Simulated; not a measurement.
Input:

Input:
```yaml
crystal:
  lattice:
    - [7.649742, 0.0, 0.0]
    - [0.0, 8.4, 0.0]
    - [0.0, 0.0, 28.0]
  periodic: [true, true, false]
  atoms:
    - { symbol: Sn, position: [0.5, 0.3333333, 0.518] }
    - { symbol: Sn, position: [0.5, 0.6666667, 0.482] }
    - { symbol: Sn, position: [0.8169873, 0.1666667, 0.482] }
    - { symbol: Sn, position: [0.8169873, 0.8333333, 0.518] }
    - { symbol: Sn, position: [0.1830127, 0.1666667, 0.482] }
    - { symbol: Sn, position: [0.1830127, 0.8333333, 0.518] }
kpoints:
  mp_grid: { grid: [6, 6, 1] }
basis: { xc_grid: 2 }
hamiltonian:
  xc: pbe
  pseudopotentials: { kind: paw }
scf:
  occupations: { method: gaussian, width: 0.1 }
relax:
  f_tol: 0.02
  max_steps: 150
  cell: {}
output:
  eigenvalues: true
```

Output (shortened):

```
Pseudopotential: Sn, paw, valence charge 14
Functional definition: PBE
Crystal: 6 atoms, lattice volume = 1799.219 Å³
Basis set: ecut = 420 eV, 35049 PW (Γ), exchange–correlation on 108×120×384 points (8 copies of the dense FFT grid, shifted against one another)
Bands: 51, of which v1, the nominal top of the filled ones, is band 42 counted from 1 (41 counted from 0)
Symmetry: 4 space group operations
Space group: P2/m (ITA 10), of the structure as read, at distance tolerance 1.2e-4 Å
k-points: 16 of 36
SCF 1 converged in 7 iterations: F = -36141.593556 eV  dr2 = 4.20e-8
relax step   1: F+E_penalty+E_count = -36141.59355608 eV  Δ(F+E_penalty+E_count) = +0.000e0 eV  max|allowed force component| = 7.788e-1 eV/Å  Δτ_max = 0.0000 Å  P = -0.812 N/m  Ω = 1799.219 Å³  fix = [c, alpha, beta]  reactions: c +0.000 N/m; alpha +0.000 …
Crystal: 6 atoms, lattice volume = 1767.175 Å³
Basis set: ecut = 420 eV, 34503 PW (Γ), exchange–correlation on 108×120×384 points (8 copies of the dense FFT grid, shifted against one another)
SCF 2 converged in 7 iterations: F = -36141.893669 eV  dr2 = 8.92e-8
relax step   2: F+E_penalty+E_count = -36141.89366905 eV  Δ(F+E_penalty+E_count) = -3.001e-1 eV  max|allowed force component| = 3.918e-1 eV/Å  Δτ_max = 0.1923 Å  P = -0.232 N/m  Ω = 1767.175 Å³  energy of the carried Pulay correction = +5.089e-4 eV  fix = [c, …
Crystal: 6 atoms, lattice volume = 1699.674 Å³
Basis set: ecut = 420 eV, 33233 PW (Γ), exchange–correlation on 108×120×384 points (8 copies of the dense FFT grid, shifted against one another)
SCF 3 converged in 7 iterations: F = -36142.014537 eV  dr2 = 7.37e-8
relax step   3: F+E_penalty+E_count = -36142.01453729 eV  Δ(F+E_penalty+E_count) = -1.209e-1 eV  max|allowed force component| = 1.599e-1 eV/Å  Δτ_max = 0.2000 Å  P = -0.055 N/m  Ω = 1699.674 Å³  energy of the carried Pulay correction = +1.611e-3 eV  fix = [c, …
Crystal: 6 atoms, lattice volume = 1651.692 Å³
Basis set: ecut = 420 eV, 32275 PW (Γ), exchange–correlation on 108×120×384 points (8 copies of the dense FFT grid, shifted against one another)
SCF 4 converged in 7 iterations: F = -36142.078272 eV  dr2 = 1.08e-7
relax step   4: F+E_penalty+E_count = -36142.07827202 eV  Δ(F+E_penalty+E_count) = -6.373e-2 eV  max|allowed force component| = 2.157e-1 eV/Å  Δτ_max = 0.1951 Å  P = +0.173 N/m  Ω = 1651.692 Å³  energy of the carried Pulay correction = +2.421e-3 eV  fix = [c, …
Crystal: 6 atoms, lattice volume = 1705.224 Å³
Basis set: ecut = 420 eV, 33403 PW (Γ), exchange–correlation on 108×120×384 points (8 copies of the dense FFT grid, shifted against one another)
the search or the solves at the SCF's close seem to have found levels that the self-consistency loop had missed (the run counts 3) …
SCF 5 converged in 7 iterations: F = -36142.063990 eV  dr2 = 1.43e-7
relax step   5: F+E_penalty+E_count = -36142.06398982 eV  Δ(F+E_penalty+E_count) = +1.428e-2 eV  max|allowed force component| = 3.598e-1 eV/Å  Δτ_max = 0.2000 Å  P = -0.090 N/m  Ω = 1705.224 Å³  energy of the carried Pulay correction = +1.519e-3 eV  fix = [c, …
Crystal: 6 atoms, lattice volume = 1669.585 Å³
Basis set: ecut = 420 eV, 32687 PW (Γ), exchange–correlation on 108×120×384 points (8 copies of the dense FFT grid, shifted against one another)
SCF 6 converged in 11 iterations: F = -36142.111933 eV  dr2 = 5.96e-12
relax step   6: F+E_penalty+E_count = -36142.11193294 eV  Δ(F+E_penalty+E_count) = -3.366e-2 eV  max|allowed force component| = 5.107e-2 eV/Å  Δτ_max = 0.0971 Å  P = +0.071 N/m  Ω = 1669.585 Å³  energy of the carried Pulay correction = +2.117e-3 eV  fix = [c, …
Crystal: 6 atoms, lattice volume = 1661.867 Å³
Basis set: ecut = 420 eV, 32507 PW (Γ), exchange–correlation on 108×120×384 points (8 copies of the dense FFT grid, shifted against one another)
SCF 7 converged in 7 iterations: F = -36142.121437 eV  dr2 = 5.22e-8
relax step   7: F+E_penalty+E_count = -36142.12143746 eV  Δ(F+E_penalty+E_count) = -9.505e-3 eV  max|allowed force component| = 7.481e-2 eV/Å  Δτ_max = 0.0975 Å  P = -0.077 N/m  Ω = 1661.867 Å³  energy of the carried Pulay correction = +2.248e-3 eV  fix = [c, …
Crystal: 6 atoms, lattice volume = 1640.212 Å³
Basis set: ecut = 420 eV, 32087 PW (Γ), exchange–correlation on 108×120×384 points (8 copies of the dense FFT grid, shifted against one another)
SCF 8 converged in 6 iterations: F = -36142.126794 eV  dr2 = 1.11e-7
relax step   8: F+E_penalty+E_count = -36142.12679391 eV  Δ(F+E_penalty+E_count) = -5.356e-3 eV  max|allowed force component| = 4.782e-2 eV/Å  Δτ_max = 0.0827 Å  P = -0.066 N/m  Ω = 1640.212 Å³  energy of the carried Pulay correction = +2.619e-3 eV  fix = [c, …
Crystal: 6 atoms, lattice volume = 1627.969 Å³
Basis set: ecut = 420 eV, 31899 PW (Γ), exchange–correlation on 108×120×384 points (8 copies of the dense FFT grid, shifted against one another)
SCF 9 converged in 6 iterations: F = -36142.130372 eV  dr2 = 2.02e-8
relax step   9: F+E_penalty+E_count = -36142.13037223 eV  Δ(F+E_penalty+E_count) = -3.578e-3 eV  max|allowed force component| = 2.014e-2 eV/Å  Δτ_max = 0.0278 Å  P = -0.024 N/m  Ω = 1627.969 Å³  energy of the carried Pulay correction = +2.830e-3 eV  fix = [c, …
Crystal: 6 atoms, lattice volume = 1594.207 Å³
Basis set: ecut = 420 eV, 31079 PW (Γ), exchange–correlation on 108×120×384 points (8 copies of the dense FFT grid, shifted against one another)
the search or the solves at the SCF's close seem to have found levels that the self-consistency loop had missed (the run counts 1) …
SCF 10 converged in 8 iterations: F = -36142.137085 eV  dr2 = 3.90e-9
relax step  10: F+E_penalty+E_count = -36142.13708541 eV  Δ(F+E_penalty+E_count) = -6.713e-3 eV  max|allowed force component| = 3.581e-2 eV/Å  Δτ_max = 0.1099 Å  P = +0.008 N/m  Ω = 1594.207 Å³  energy of the carried Pulay correction = +3.422e-3 eV  fix = [c, …
Crystal: 6 atoms, lattice volume = 1536.199 Å³
Basis set: ecut = 420 eV, 30017 PW (Γ), exchange–correlation on 108×120×384 points (8 copies of the dense FFT grid, shifted against one another)
SCF 11 converged in 8 iterations: F = -36142.160859 eV  dr2 = 4.05e-9
relax step  11: F+E_penalty+E_count = -36142.16085945 eV  Δ(F+E_penalty+E_count) = -2.377e-2 eV  max|allowed force component| = 8.552e-2 eV/Å  Δτ_max = 0.1952 Å  P = -0.106 N/m  Ω = 1536.199 Å³  energy of the carried Pulay correction = +4.467e-3 eV  fix = [c, …
Crystal: 6 atoms, lattice volume = 1479.368 Å³
Basis set: ecut = 420 eV, 28921 PW (Γ), exchange–correlation on 108×120×384 points (8 copies of the dense FFT grid, shifted against one another)
the search or the solves at the SCF's close seem to have found levels that the self-consistency loop had missed (the run counts 1) …
SCF 12 converged in 6 iterations: F = -36142.198354 eV  dr2 = 2.73e-7
relax step  12: F+E_penalty+E_count = -36142.19835396 eV  Δ(F+E_penalty+E_count) = -3.749e-2 eV  max|allowed force component| = 1.867e-1 eV/Å  Δτ_max = 0.1957 Å  P = -0.352 N/m  Ω = 1479.368 Å³  energy of the carried Pulay correction = +5.527e-3 eV  fix = [c, …
Crystal: 6 atoms, lattice volume = 1403.600 Å³
Basis set: ecut = 420 eV, 27479 PW (Γ), exchange–correlation on 108×120×384 points (8 copies of the dense FFT grid, shifted against one another)
the search or the solves at the SCF's close seem to have found levels that the self-consistency loop had missed (the run counts 1) …
SCF 13 converged in 7 iterations: F = -36142.226308 eV  dr2 = 1.44e-7
relax step  13: F+E_penalty+E_count = -36142.22630845 eV  Δ(F+E_penalty+E_count) = -2.795e-2 eV  max|allowed force component| = 5.034e-1 eV/Å  Δτ_max = 0.1525 Å  P = -0.418 N/m  Ω = 1403.600 Å³  energy of the carried Pulay correction = +6.999e-3 eV  fix = [c, …
Crystal: 6 atoms, lattice volume = 1350.102 Å³
Basis set: ecut = 420 eV, 26359 PW (Γ), exchange–correlation on 108×120×384 points (8 copies of the dense FFT grid, shifted against one another)
SCF 14 converged in 6 iterations: F = -36142.295843 eV  dr2 = 2.14e-7
relax step  14: F+E_penalty+E_count = -36142.29584258 eV  Δ(F+E_penalty+E_count) = -6.953e-2 eV  max|allowed force component| = 6.818e-1 eV/Å  Δτ_max = 0.1945 Å  P = -0.035 N/m  Ω = 1350.102 Å³  energy of the carried Pulay correction = +8.081e-3 eV  fix = [c, …
Crystal: 6 atoms, lattice volume = 1285.079 Å³
Basis set: ecut = 420 eV, 25003 PW (Γ), exchange–correlation on 108×120×384 points (8 copies of the dense FFT grid, shifted against one another)
the search or the solves at the SCF's close seem to have found levels that the self-consistency loop had missed (the run counts 1) …
SCF 15 converged in 7 iterations: F = -36142.543990 eV  dr2 = 1.14e-7
relax step  15: F+E_penalty+E_count = -36142.54399019 eV  Δ(F+E_penalty+E_count) = -2.481e-1 eV  max|allowed force component| = 2.549e-1 eV/Å  Δτ_max = 0.1959 Å  P = -0.590 N/m  Ω = 1285.079 Å³  energy of the carried Pulay correction = +9.446e-3 eV  fix = [c, …
Crystal: 6 atoms, lattice volume = 1211.831 Å³
Basis set: ecut = 420 eV, 23647 PW (Γ), exchange–correlation on 108×120×384 points (8 copies of the dense FFT grid, shifted against one another)
SCF 16 converged in 9 iterations: F = -36142.862146 eV  dr2 = 1.43e-9
relax step  16: F+E_penalty+E_count = -36142.86214637 eV  Δ(F+E_penalty+E_count) = -3.182e-1 eV  max|allowed force component| = 5.179e-1 eV/Å  Δτ_max = 0.1942 Å  P = -0.082 N/m  Ω = 1211.831 Å³  energy of the carried Pulay correction = +1.106e-2 eV  fix = [c, …
Crystal: 6 atoms, lattice volume = 1165.270 Å³
Basis set: ecut = 420 eV, 22765 PW (Γ), exchange–correlation on 108×120×384 points (8 copies of the dense FFT grid, shifted against one another)
SCF 17 converged in 7 iterations: F = -36143.209747 eV  dr2 = 1.76e-7
relax step  17: F+E_penalty+E_count = -36143.20974718 eV  Δ(F+E_penalty+E_count) = -3.476e-1 eV  max|allowed force component| = 3.439e-1 eV/Å  Δτ_max = 0.1943 Å  P = +0.217 N/m  Ω = 1165.270 Å³  energy of the carried Pulay correction = +1.212e-2 eV  fix = [c, …
Crystal: 6 atoms, lattice volume = 1163.502 Å³
Basis set: ecut = 420 eV, 22733 PW (Γ), exchange–correlation on 108×120×384 points (8 copies of the dense FFT grid, shifted against one another)
the search or the solves at the SCF's close seem to have found levels that the self-consistency loop had missed (the run counts 1) …
SCF 18 converged in 7 iterations: F = -36143.289331 eV  dr2 = 1.20e-7
relax step  18: F+E_penalty+E_count = -36143.28933085 eV  Δ(F+E_penalty+E_count) = -7.958e-2 eV  max|allowed force component| = 3.784e-1 eV/Å  Δτ_max = 0.1923 Å  P = +0.462 N/m  Ω = 1163.502 Å³  energy of the carried Pulay correction = +1.216e-2 eV  fix = [c, …
Crystal: 6 atoms, lattice volume = 1184.704 Å³
Basis set: ecut = 420 eV, 23117 PW (Γ), exchange–correlation on 108×120×384 points (8 copies of the dense FFT grid, shifted against one another)
SCF 19 converged in 7 iterations: F = -36143.353708 eV  dr2 = 4.09e-8
relax step  19: F+E_penalty+E_count = -36143.35370849 eV  Δ(F+E_penalty+E_count) = -6.438e-2 eV  max|allowed force component| = 1.580e-1 eV/Å  Δτ_max = 0.2000 Å  P = +0.085 N/m  Ω = 1184.704 Å³  energy of the carried Pulay correction = +1.167e-2 eV  fix = [c, …
Crystal: 6 atoms, lattice volume = 1186.823 Å³
Basis set: ecut = 420 eV, 23161 PW (Γ), exchange–correlation on 108×120×384 points (8 copies of the dense FFT grid, shifted against one another)
SCF 20 converged in 6 iterations: F = -36143.365245 eV  dr2 = 1.22e-7
relax step  20: F+E_penalty+E_count = -36143.36524451 eV  Δ(F+E_penalty+E_count) = -1.154e-2 eV  max|allowed force component| = 1.454e-2 eV/Å  Δτ_max = 0.0587 Å  P = -0.033 N/m  Ω = 1186.823 Å³  energy of the carried Pulay correction = +1.162e-2 eV  fix = [c, …
Crystal: 6 atoms, lattice volume = 1184.289 Å³
SCF 21 converged in 9 iterations: F = -36143.365153 eV  dr2 = 3.01e-11
relax step  21: F+E_penalty+E_count = -36143.36515273 eV  Δ(F+E_penalty+E_count) = +9.178e-5 eV  max|allowed force component| = 4.081e-2 eV/Å  Δτ_max = 0.0527 Å  P = -0.024 N/m  Ω = 1184.289 Å³  energy of the carried Pulay correction = +1.168e-2 eV  fix = [c, …
Crystal: 6 atoms, lattice volume = 1184.402 Å³
Basis set: ecut = 420 eV, 23129 PW (Γ), exchange–correlation on 108×120×384 points (8 copies of the dense FFT grid, shifted against one another)
SCF 22 converged in 9 iterations: F = -36143.366065 eV  dr2 = 7.07e-12
relax step  22: F+E_penalty+E_count = -36143.36606503 eV  Δ(F+E_penalty+E_count) = -8.205e-4 eV  max|allowed force component| = 3.940e-3 eV/Å  Δτ_max = 0.0258 Å  P = +0.004 N/m  Ω = 1184.402 Å³  energy of the carried Pulay correction = +1.168e-2 eV  fix = [c, …
Crystal: 6 atoms, lattice volume = 1184.402 Å³
Basis set: ecut = 420 eV, 23129 PW (Γ), exchange–correlation on 90×90×384 points (8 copies of the dense FFT grid, shifted against one another)
SCF 23 converged in 6 iterations: F = -36143.361818 eV  dr2 = 4.27e-11
relax step  23: F+E_penalty+E_count = -36143.36181782 eV  Δ(F+E_penalty+E_count) = +4.247e-3 eV  max|allowed force component| = 3.243e-3 eV/Å  Δτ_max = 0.0000 Å  P = -0.003 N/m  Ω = 1184.402 Å³  fix = [c, alpha, beta]  reactions: c +0.000 N/m; alpha +0.000 …
SCF converged after 6 iterations
Free energy (F): -36143.361818 eV
Harris-Foulkes:  -36143.361818 eV  (|F-HF|=8.22e-10)
Internal energy: -36143.344504 eV  (E = F + TS)
E sigma→0 (E₀):  -36143.353161 eV
Entropy (-TS):   -0.017314 eV (-2.886 meV/atom)
Fermi energy:    -3.958180 eV
--- Per-component energies (eV) ---
  E_band       = -1720.456926
  E_kinetic    = 1114.136153
  E_local      = -93751.089377  (includes V_loc(G=0)·N_el)
  E_nonlocal   = -195.195368
  E_hartree    = 46903.544731
  E_xc         = -2292.227888
  E_vxc        = -571.207166  (∫ρ·V_xc dr)
  E_paw        = -24813.103850  (= ΣΔE_a)
  E_vpaw       = -2124.189611  (= ΣTr[D̂ρ^β])
  E_aug_tail   = -0.000003  (compensation charges beyond the density's cutoff)
  E_ewald      = 36890.591098
  E_smearing   = -0.017314  (= −TS)
  E_closure    = 0.000000  (closes the sum)
  Σ components = -36143.361818   (vs F -36143.361818, Δ=0.00e0)
--- Forces (eV/Å), atoms counted from 1 ---
  atom   1  Sn     0.00000000     0.00121446    -0.00324341
  atom   2  Sn     0.00000000    -0.00121446     0.00324341
  atom   3  Sn    -0.00124371    -0.00066922    -0.00284593
  atom   4  Sn    -0.00124371     0.00066922     0.00284593
  atom   5  Sn     0.00124371    -0.00066922    -0.00284593
  atom   6  Sn     0.00124371     0.00066922     0.00284593
  max |Σ_I F_I| component: 4.34e-19 eV/Å
--- 2D stress c σ (N/m, compression-positive) ---
        0.000797       0.000000       0.000000
        0.000000      -0.007445       0.000000
        0.000000       0.000000       0.000000
  P = ½ c Tr σ = -0.0033 N/m
--- Band table (eV; the first three rows and the last of 16) ---
  k-point 0: bands = ["-25.5940", "-25.5320", "-25.5318", "-25.5279", "-25.5021", "-25.5020", "-25.4646", "-25.4566", "-25.4560", "-25.4518", "-25.4516", "-25.4336", "-25.3943", "-25.3854", "-25.3525", "-25.3524", "-25.3478", "-25.3080", "-25.3075", …
  k-point 1: bands = ["-25.5876", "-25.5358", "-25.5242", "-25.5216", "-25.5075", "-25.5000", "-25.4661", "-25.4632", "-25.4517", "-25.4491", "-25.4367", "-25.4296", "-25.3955", "-25.3860", "-25.3605", "-25.3524", "-25.3429", "-25.3149", "-25.3091", …
  k-point 2: bands = ["-25.5782", "-25.5333", "-25.5198", "-25.5153", "-25.4961", "-25.4954", "-25.4697", "-25.4628", "-25.4535", "-25.4404", "-25.4282", "-25.4167", "-25.4040", "-25.3787", "-25.3738", "-25.3524", "-25.3372", "-25.3275", "-25.3136", …
  k-point 15: bands = ["-25.5186", "-25.5165", "-25.4947", "-25.4947", "-25.4906", "-25.4906", "-25.4761", "-25.4730", "-25.4567", "-25.4564", "-25.4388", "-25.3989", "-25.3943", "-25.3714", "-25.3714", "-25.3658", "-25.3528", "-25.3171", "-25.3121", …
  ° read free of the cell's end (the report's vacuum.weakly_bound_levels)
--- Relaxed structure (22 steps of the walk, 20 accepted, 1 SCFs on fresh bases) ---
  F+E_penalty+E_count = -36143.36181782 eV   max|allowed force component| = 3.243e-3 eV/Å   (the final SCF, on the basis selected at the relaxed cell)
  cell:  # Å, volume = 1184.4016 Å³
    - [6.503239990764613, 0.0, 0.0]
    - [0.0, 6.504459049740478, -2.8253289313320354e-113]
    - [0.0, -9.417763104440118e-113, 28.0]
  atoms:
    - { symbol: Sn, position: [0.5, 0.5008323534169211, 0.5604256461348308] }
    - { symbol: Sn, position: [0.5, 0.4991676465830786, 0.43957435386516913] }
    - { symbol: Sn, position: [0.7737883226762506, 0.22622733636638195, 0.5002719124875006] }
    - { symbol: Sn, position: [0.7737883226762506, 0.7737726636336179, 0.49972808751249936] }
    - { symbol: Sn, position: [0.2262116773237493, 0.22622733636638195, 0.5002719124875006] }
    - { symbol: Sn, position: [0.2262116773237493, 0.7737726636336179, 0.49972808751249936] }
```

Cost: very roughly 50 core-minutes on shared cores.

The starting structure has space group P2/m, the symmetry held in the run; the relaxed layer comes close to P4/mmm and matches it only at a loose tolerance. The layer was typed in or built on a layer type; whether it exists free-standing was not checked. Symmetry was held in the PBE relaxation; its stability against distortions is not shown here. Spin–orbit coupling is left out wherever it is not named.

Potentials: the later of the program's two PAW sets.

The program is a plane-wave DFT code.
